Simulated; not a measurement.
Input:

Input:
```yaml
crystal:
  lattice:
    - [1.7730255068, -6.7834405375, 0.0]
    - [1.7730255068, 6.7834405375, 0.0]
    - [0.0, 0.0, 3.5792282251]
  atoms:
    - { symbol: Ti, position: [0.8968383065, 0.1031616935, 0.75] }
    - { symbol: Ti, position: [0.1031616935, 0.8968383065, 0.25] }
    - { symbol: Si, position: [0.5591671326, 0.4408328674, 0.75] }
    - { symbol: Si, position: [0.4408328674, 0.5591671326, 0.25] }
    - { symbol: Si, position: [0.2497186676, 0.7502813324, 0.75] }
    - { symbol: Si, position: [0.7502813324, 0.2497186676, 0.25] }
kpoints:
  mp_grid: { grid: [12, 12, 11] }
  band_path:
    path:
      - [[0.0, 0.0, 0.0], [-0.5, 0.5, 0.0], [-0.2670792946, 0.7329207054, 0.0]]  # Γ-Y-C_0
      - [[0.2670792946, 0.2670792946, 0.0], [0.0, 0.0, 0.0], [0.0, 0.0, 0.5], [0.2670792946, 0.2670792946, 0.5]]  # Σ_0-Γ-Z-A_0
      - [[-0.2670792946, 0.7329207054, 0.5], [-0.5, 0.5, 0.5], [-0.5, 0.5, 0.0]]  # E_0-T-Y
      - [[0.0, 0.0, 0.0], [0.0, 0.5, 0.0], [0.0, 0.5, 0.5], [0.0, 0.0, 0.5], [-0.5, 0.5, 0.5]]  # Γ-S-R-Z-T
    npoints: 10
basis: { xc_grid: 2 }
hamiltonian:
  xc: pbe
  pseudopotentials: { paw: { folder: ./paw }, kind: paw }
scf:
  n_extra_bands: 12
  convergence: { dr2_threshold: 0.0000000001 }
  occupations: { method: gaussian, width: 0.05 }
checkpoint: { write: metal.run }
output:
  forces: true
  stress: true
  eigenvalues: true
  cutoff_correction: 700 eV
  dos:
    e_range: [-15.0, 12.0]
    de: 0.05
    nscf_kmesh: { grid: [18, 18, 17] }
    projected: { site_lists: { cell: [Si, Ti] } }
```

Output (shortened):

```
Pseudopotential: Ti, paw, valence charge 12
Pseudopotential: Si, paw, valence charge 4
Functional definition: PBE
Crystal: 6 atoms, lattice volume = 86.096 Å³
Basis set: ecut = 420 eV, 1685 PW (Γ), exchange–correlation on 96×96×48 points (8 copies of the dense FFT grid, shifted against one another)
Bands: 32, of which v1, the nominal top of the filled ones, is band 20 counted from 1 (19 counted from 0)
Symmetry: 8 space group operations
Space group: Cmcm (ITA 63), of the structure as read, at distance tolerance 4.4e-5 Å
k-points: 258 of 1584
SCF iter   1: F=—  HF=-7546.513262 eV  |F-HF|=—  |Δ(HF+E_count)|=         —  Δρ=3.52e-2  dr2=2.34e0  ethr=3.10e-3  ⟨swp⟩=6.0  Hψ=38471  notcnv=0  defer=57
preconditioner: auto → Kerker (q_TF=auto, 2.401 Å⁻¹)
SCF iter   2: F=—  HF=-7546.199015 eV  |F-HF|=—  |Δ(HF+E_count)|=   3.14e-1  Δρ=2.23e-2  dr2=1.02e0  ethr=3.10e-3  ⟨swp⟩=1.5  Hψ=10507  notcnv=0  defer=196
SCF iter   3: F=—  HF=-7545.972076 eV  |F-HF|=—  |Δ(HF+E_count)|=   2.27e-1  Δρ=2.13e-3  dr2=8.61e-3  ethr=2.54e-3  ⟨swp⟩=2.3  Hψ=11139  notcnv=0  defer=346
SCF iter   4: F=—  HF=-7545.970849 eV  |F-HF|=—  |Δ(HF+E_count)|=   1.23e-3  Δρ=6.53e-4  dr2=6.02e-4  ethr=2.15e-5  ⟨swp⟩=1.9  Hψ=11355  notcnv=0  defer=1225
SCF iter   5: F=—  HF=-7545.970774 eV  |F-HF|=—  |Δ(HF+E_count)|=   7.45e-5  Δρ=1.48e-4  dr2=3.24e-5  ethr=1.50e-6  ⟨swp⟩=2.5  Hψ=10367  notcnv=0  defer=1225
SCF iter   6: F=—  HF=-7545.970792 eV  |F-HF|=—  |Δ(HF+E_count)|=   1.75e-5  Δρ=2.76e-5  dr2=5.30e-7  ethr=8.11e-8  ⟨swp⟩=2.6  Hψ=11329  notcnv=0  defer=1225
SCF iter   7: F=—  HF=-7545.970789 eV  |F-HF|=—  |Δ(HF+E_count)|=   3.22e-6  Δρ=5.19e-6  dr2=2.58e-8  ethr=1.33e-9  ⟨swp⟩=2.4  Hψ=12072  notcnv=0  defer=1225
SCF iter   8: F=—  HF=-7545.970788 eV  |F-HF|=—  |Δ(HF+E_count)|=   4.79e-9  Δρ=9.01e-7  dr2=7.45e-10  ethr=6.45e-11  ⟨swp⟩=2.4  Hψ=11590  notcnv=0  defer=1225
SCF iter   9: F=-7545.970788 eV  HF=-7545.970788 eV  |F-HF|=2.55e-11  |Δ(HF+E_count)|=  1.64e-10  Δρ=2.29e-7  dr2=5.76e-11  ethr=1.00e-12  ⟨swp⟩=9.9  Hψ=37671  notcnv=0
SCF 1 converged in 9 iterations: F = -7545.970788 eV  dr2 = 5.76e-11
NSCF: frozen V_eff on 114 k-points
NSCF: frozen V_eff on 819 k-points
SCF converged after 9 iterations
Free energy (F): -7545.970788 eV
Harris-Foulkes:  -7545.970788 eV  (|F-HF|=2.55e-11)
Internal energy: -7545.968569 eV  (E = F + TS)
E sigma→0 (E₀):  -7545.969679 eV
Entropy (-TS):   -0.002219 eV (-0.370 meV/atom)
Estimated correction to a cutoff of 700 eV: -0.007129 eV
Fermi energy:    12.747439 eV
--- Per-component energies (eV) ---
  E_band       = -231.967950
  E_kinetic    = 734.704633
  E_local      = -2188.378191  (includes V_loc(G=0)·N_el)
  E_nonlocal   = 211.874342
  E_hartree    = 926.958961
  E_xc         = -464.319011
  E_vxc        = -490.467890  (∫ρ·V_xc dr)
  E_paw        = -4130.519529  (= ΣΔE_a)
  E_vpaw       = -353.618919  (= ΣTr[D̂ρ^β])
  E_aug_tail   = -0.000007  (compensation charges beyond the density's cutoff)
  E_ewald      = -2636.289767
  E_smearing   = -0.002219  (= −TS)
  E_closure    = 0.000000  (closes the sum)
  Σ components = -7545.970788   (vs F -7545.970788, Δ=0.00e0)
  [band-id]    e_kinetic+e_local+e_nonlocal+2·e_hartree+e_vxc+e_vpaw+e_augmentation_tail = -231.968111   (vs E_band -231.967950, Δ=-1.60e-4)
--- Forces (eV/Å), atoms counted from 1 ---
  atom   1  Ti     0.00000000     0.00017148     0.00000000
  atom   2  Ti     0.00000000    -0.00017148     0.00000000
  atom   3  Si     0.00000000    -0.00425563     0.00000000
  atom   4  Si     0.00000000     0.00425563     0.00000000
  atom   5  Si     0.00000000     0.00242097     0.00000000
  atom   6  Si     0.00000000    -0.00242097     0.00000000
  max |Σ_I F_I| component: 0.00e0 eV/Å
--- Stress (GPa, compression-positive) ---
       -0.001643       0.000000       0.000000
        0.000000      -0.010267       0.000000
        0.000000       0.000000       0.004696
  P = ⅓ Tr σ = -0.0024 GPa (-0.024 kbar)
--- Band table (eV; the first three rows and the last of 258) ---
  k-point 0: bands = ["-44.0779", "-44.0691", "-20.4329", "-20.3972", "-20.3869", "-20.3849", "-20.3617", "-20.3493", "-0.2621", "1.9571", "4.2233", "9.3628", "9.6698", "9.8330", "10.2295", "10.2337", "10.6200", "10.6754", "10.7097", "13.2055", "13.4373", …
  k-point 1: bands = ["-44.0774", "-44.0690", "-20.4316", "-20.3965", "-20.3927", "-20.3847", "-20.3661", "-20.3489", "-0.1650", "2.0394", "4.3110", "8.3365", "9.3119", "9.8879", "10.2130", "10.5992", "10.6438", "10.6991", "11.0124", "12.9969", "13.2967", …
  k-point 2: bands = ["-44.0762", "-44.0688", "-20.4291", "-20.4069", "-20.3946", "-20.3842", "-20.3767", "-20.3496", "0.1243", "2.2857", "4.5492", "7.0371", "8.2111", "10.0179", "10.0397", "10.6611", "10.7431", "10.8364", "11.7145", "12.6003", "13.0486", …
  k-point 257: bands = ["-44.0707", "-44.0695", "-20.4485", "-20.4476", "-20.3865", "-20.3846", "-20.3737", "-20.3660", "2.4803", "3.0437", "3.4828", "4.0163", "8.8188", "9.1116", "9.5492", "9.7280", "10.6368", "10.8230", "11.5743", "12.1915", "12.9351", …
```

Cost: about 2.5 core-minutes (a rough figure) on shared cores.

The PBE relaxation kept the symmetry of its start. The run is not spin-polarised.

Potentials: the earlier of the program's two PAW sets.

The program is a plane-wave DFT code.
